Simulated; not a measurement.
A run. Input:

Input:
```yaml
crystal:
  lattice:
    - [0.0, 2.4087, 2.4087]
    - [2.4087, 0.0, 2.4087]
    - [2.4087, 2.4087, 0.0]
  atoms:
    - { symbol: Ca, position: [0.0, 0.0, 0.0] }
    - { symbol: O, position: [0.5, 0.5, 0.5] }
kpoints:
  mp_grid: { grid: [9, 9, 9] }
basis: { xc_grid: 2 }
hamiltonian:
  xc: pbe
  pseudopotentials: { kind: paw }
scf:
  occupations: { method: gaussian, width: 0.05 }
relax:
  f_tol: 0.02
  max_steps: 150
  cell: {}
output: { eigenvalues: true }
```

Output (shortened):

```
Pseudopotential: Ca, paw, valence charge 10
Pseudopotential: O, paw, valence charge 6
Functional definition: PBE
Crystal: 2 atoms, lattice volume = 27.950 Å³
Basis set: ecut = 420 eV, 537 PW (Γ), exchange–correlation on 48×48×48 points (8 copies of the dense FFT grid, shifted against one another)
Bands: 12, of which v1, the nominal top of the filled ones, is band 8 counted from 1 (7 counted from 0)
Symmetry: 48 space group operations
Space group: Fm-3m (ITA 225), of the structure as read, at distance tolerance 3.0e-5 Å
k-points: 35 of 729
SCF iter   1: F=—  HF=-2387.722249 eV  |F-HF|=—  |Δ(HF+E_count)|=         —  Δρ=1.17e-3  dr2=3.08e-4  ethr=1.77e-3  ⟨swp⟩=7.0  Hψ=2945  notcnv=0
preconditioner: auto → none
SCF iter   2: F=—  HF=-2387.722351 eV  |F-HF|=—  |Δ(HF+E_count)|=   1.02e-4  Δρ=2.12e-3  dr2=1.20e-3  ethr=1.92e-6  ⟨swp⟩=2.1  Hψ=969  notcnv=0
SCF iter   3: F=—  HF=-2387.722128 eV  |F-HF|=—  |Δ(HF+E_count)|=   2.23e-4  Δρ=7.40e-4  dr2=1.55e-4  ethr=1.92e-6  ⟨swp⟩=2.0  Hψ=543  notcnv=0
SCF iter   4: F=—  HF=-2387.722134 eV  |F-HF|=—  |Δ(HF+E_count)|=   5.52e-6  Δρ=8.28e-5  dr2=8.94e-7  ethr=9.69e-7  ⟨swp⟩=2.0  Hψ=525  notcnv=0
SCF iter   5: F=—  HF=-2387.722160 eV  |F-HF|=—  |Δ(HF+E_count)|=   2.63e-5  Δρ=1.17e-4  dr2=3.98e-6  ethr=5.59e-9  ⟨swp⟩=2.3  Hψ=660  notcnv=0
SCF iter   6: F=—  HF=-2387.722159 eV  |F-HF|=—  |Δ(HF+E_count)|=   7.85e-7  Δρ=4.42e-5  dr2=5.57e-7  ethr=5.59e-9  ⟨swp⟩=2.0  Hψ=539  notcnv=0
SCF iter   7: F=-2387.722159 eV  HF=-2387.722159 eV  |F-HF|=5.08e-8  |Δ(HF+E_count)|=   1.14e-7  Δρ=1.45e-5  dr2=5.97e-8  ethr=6.25e-10  ⟨swp⟩=3.0  Hψ=1406  notcnv=0
SCF 1 converged in 7 iterations: F = -2387.722159 eV  dr2 = 5.97e-8
relax step   1: F+E_penalty+E_count = -2387.72215921 eV  Δ(F+E_penalty+E_count) = +0.000e0 eV  max|allowed force component| = 0.0 eV/Å  Δτ_max = 0.0000 Å  P = +0.896 GPa  Ω = 27.950 Å³  (7 SCF iters, dr2 threshold 1.00e-7 eV, accepted)
Crystal: 2 atoms, lattice volume = 28.222 Å³
iter 1 solved again at ethr=3.68e-7 eV; its pass at ethr=3.10e-3 eV (dr2=5.89e-5 eV) is discarded
SCF iter   1: F=—  HF=-2387.722025 eV  |F-HF|=—  |Δ(HF+E_count)|=         —  Δρ=4.38e-4  dr2=5.15e-5  ethr=3.68e-7  ⟨swp⟩=2.0  Hψ=3003  notcnv=0
preconditioner: auto → none
SCF iter   2: F=—  HF=-2387.722048 eV  |F-HF|=—  |Δ(HF+E_count)|=   2.26e-5  Δρ=1.89e-4  dr2=7.42e-6  ethr=3.22e-7  ⟨swp⟩=2.9  Hψ=782  notcnv=0
SCF iter   3: F=—  HF=-2387.722053 eV  |F-HF|=—  |Δ(HF+E_count)|=   5.41e-6  Δρ=4.71e-5  dr2=4.47e-7  ethr=4.64e-8  ⟨swp⟩=3.0  Hψ=728  notcnv=0
SCF iter   4: F=-2387.722054 eV  HF=-2387.722054 eV  |F-HF|=5.49e-8  |Δ(HF+E_count)|=   6.59e-7  Δρ=1.85e-5  dr2=6.76e-8  ethr=1.25e-9  ⟨swp⟩=5.0  Hψ=1999  notcnv=0
SCF 2 converged in 4 iterations: F = -2387.722054 eV  dr2 = 6.76e-8
relax step   2: F+E_penalty+E_count = -2387.72205358 eV  Δ(F+E_penalty+E_count) = +1.056e-4 eV  max|allowed force component| = 0.0 eV/Å  Δτ_max = 0.0000 Å  P = -0.190 GPa  Ω = 28.222 Å³  energy of the carried Pulay correction = -7.000e-4 eV  (4 SCF iters, dr2 …
Crystal: 2 atoms, lattice volume = 28.174 Å³
iter 1 solved again at ethr=1.23e-8 eV; its pass at ethr=3.10e-3 eV (dr2=1.97e-6 eV) is discarded
SCF iter   1: F=—  HF=-2387.722180 eV  |F-HF|=—  |Δ(HF+E_count)|=         —  Δρ=8.64e-5  dr2=1.72e-6  ethr=1.23e-8  ⟨swp⟩=2.1  Hψ=2905  notcnv=0
preconditioner: auto → none
SCF iter   2: F=—  HF=-2387.722205 eV  |F-HF|=—  |Δ(HF+E_count)|=   2.52e-5  Δρ=3.30e-5  dr2=2.55e-7  ethr=1.07e-8  ⟨swp⟩=2.5  Hψ=661  notcnv=0
SCF iter   3: F=—  HF=-2387.722205 eV  |F-HF|=—  |Δ(HF+E_count)|=   1.53e-7  Δρ=3.22e-5  dr2=2.59e-7  ethr=5.67e-10  ⟨swp⟩=5.0  Hψ=1891  notcnv=0
SCF iter   4: F=-2387.722205 eV  HF=-2387.722205 eV  |F-HF|=6.21e-9  |Δ(HF+E_count)|=   3.32e-8  Δρ=8.27e-6  dr2=1.02e-8  ethr=5.67e-10  ⟨swp⟩=2.6  Hψ=1387  notcnv=0
SCF 3 converged in 4 iterations: F = -2387.722205 eV  dr2 = 1.02e-8
relax step   3: F+E_penalty+E_count = -2387.72220543 eV  Δ(F+E_penalty+E_count) = -1.519e-4 eV  max|allowed force component| = 0.0 eV/Å  Δτ_max = 0.0000 Å  P = -0.001 GPa  Ω = 28.174 Å³  energy of the carried Pulay correction = -5.768e-4 eV  (4 SCF iters, dr2 …
Crystal: 2 atoms, lattice volume = 28.174 Å³
iter 1 solved again at ethr=4.75e-6 eV; its pass at ethr=3.10e-3 eV (dr2=7.61e-4 eV) is discarded
SCF iter   1: F=—  HF=-2387.722684 eV  |F-HF|=—  |Δ(HF+E_count)|=         —  Δρ=1.32e-4  dr2=2.26e-7  ethr=4.75e-6  ⟨swp⟩=2.5  Hψ=3828  notcnv=0
preconditioner: auto → none
SCF iter   2: F=—  HF=-2387.722753 eV  |F-HF|=—  |Δ(HF+E_count)|=   6.84e-5  Δρ=6.68e-5  dr2=1.34e-7  ethr=1.41e-9  ⟨swp⟩=2.2  Hψ=693  notcnv=0
SCF iter   3: F=—  HF=-2387.722763 eV  |F-HF|=—  |Δ(HF+E_count)|=   1.05e-5  Δρ=3.58e-5  dr2=6.69e-8  ethr=8.39e-10  ⟨swp⟩=2.0  Hψ=543  notcnv=0
SCF iter   4: F=—  HF=-2387.722767 eV  |F-HF|=—  |Δ(HF+E_count)|=   3.39e-6  Δρ=1.87e-6  dr2=3.36e-10  ethr=4.18e-10  ⟨swp⟩=2.0  Hψ=547  notcnv=0
SCF iter   5: F=—  HF=-2387.722767 eV  |F-HF|=—  |Δ(HF+E_count)|=   6.82e-9  Δρ=5.59e-7  dr2=4.58e-11  ethr=2.10e-12  ⟨swp⟩=2.0  Hψ=532  notcnv=0
SCF iter   6: F=-2387.722767 eV  HF=-2387.722767 eV  |F-HF|=3.18e-12  |Δ(HF+E_count)|=  1.96e-11  Δρ=1.05e-7  dr2=1.14e-12  ethr=1.00e-12  ⟨swp⟩=5.0  Hψ=1489  notcnv=0
SCF 4 converged in 6 iterations: F = -2387.722767 eV  dr2 = 1.14e-12
relax step   4: F+E_penalty+E_count = -2387.72276686 eV  Δ(F+E_penalty+E_count) = -5.614e-4 eV  max|allowed force component| = 0.0 eV/Å  Δτ_max = 0.0000 Å  P = +0.037 GPa  Ω = 28.174 Å³  stress off target by 3.71e-2 GPa  SCF on the basis re-selected at this …
basis re-selected at this cell: Δ(F+E_penalty+E_count) = -5.614e-4 eV, ΔP = +0.038 GPa vs the last step
the relaxation is at rest under the 48 symmetry operations that the run kept from its start: a minimum is not shown …
SCF converged after 6 iterations
Free energy (F): -2387.722767 eV
Harris-Foulkes:  -2387.722767 eV  (|F-HF|=3.18e-12)
Internal energy: -2387.722767 eV  (E = F + TS)
E sigma→0 (E₀):  -2387.722767 eV
Fermi energy:    9.388270 eV
--- Per-component energies (eV) ---
  E_band       = -103.891150
  E_kinetic    = 455.700842
  E_local      = -899.335954  (includes V_loc(G=0)·N_el)
  E_nonlocal   = 111.440347
  E_hartree    = 298.242802
  E_xc         = -213.173991
  E_vxc        = -268.189360  (∫ρ·V_xc dr)
  E_paw        = -1016.249804  (= ΣΔE_a)
  E_vpaw       = -99.995030  (= ΣTr[D̂ρ^β])
  E_aug_tail   = 0.002388  (compensation charges beyond the density's cutoff)
  E_ewald      = -1124.349398
  E_smearing   =  0.000000  (= −TS)
  E_closure    =  0.000000  (closes the sum)
  Σ components = -2387.722767   (vs F -2387.722767, Δ=0.00e0)
  [band-id]    e_kinetic+e_local+e_nonlocal+2·e_hartree+e_vxc+e_vpaw+e_augmentation_tail = -103.891162   (vs E_band -103.891150, Δ=-1.26e-5)
--- Forces (eV/Å), atoms counted from 1 ---
  atom   1  Ca     0.00000000     0.00000000     0.00000000
  atom   2  O      0.00000000     0.00000000     0.00000000
  max |Σ_I F_I| component: 0.0 eV/Å
--- Stress (GPa, compression-positive) ---
        0.037115       0.000000       0.000000
        0.000000       0.037115       0.000000
        0.000000       0.000000       0.037115
  P = ⅓ Tr σ = 0.0371 GPa (0.371 kbar)
--- Band table (eV; the first three rows and the last of 35) ---
  k-point 0: bands = ["-30.1690", "-10.9445", "-10.9445", "-10.9445", "-7.9565", "7.5318", "7.5318", "7.5318", "12.1422", "13.7320", "13.7320", "13.7320"]
  k-point 1: bands = ["-30.1579", "-11.1014", "-10.9505", "-10.9505", "-7.7914", "7.1023", "7.3686", "7.3686", "12.6934", "13.6931", "13.9370", "13.9370"]
  k-point 2: bands = ["-30.1298", "-11.4437", "-10.9658", "-10.9658", "-7.4269", "6.2396", "6.9942", "6.9942", "13.6701", "13.9720", "14.4915", "14.4915"]
  k-point 34: bands = ["-30.0460", "-11.4784", "-11.2997", "-11.2322", "-7.3421", "6.1413", "6.4806", "6.5585", "13.4034", "14.3029", "15.8666", "16.8632"]
--- Relaxed structure (3 steps of the walk, 3 accepted, 1 SCFs on fresh bases) ---
  F+E_penalty+E_count = -2387.72276686 eV   max|allowed force component| = 0.0 eV/Å   (the final SCF, on the basis selected at the relaxed cell)
  cell:  # Å, volume = 28.1741 Å³
    - [0.0, 2.415126675526844, 2.415126675526844]
    - [2.415126675526844, 0.0, 2.415126675526844]
    - [2.415126675526844, 2.415126675526844, 0.0]
  atoms:
    - { symbol: Ca, position: [0.0, 0.0, 0.0] }
    - { symbol: O, position: [0.5, 0.5, 0.5] }
```

Cost: very roughly 2.5 core-seconds on shared cores.

The PBE relaxation kept the symmetry of its start.

Potentials: the later of the program's two PAW sets.

The program is a plane-wave DFT code.
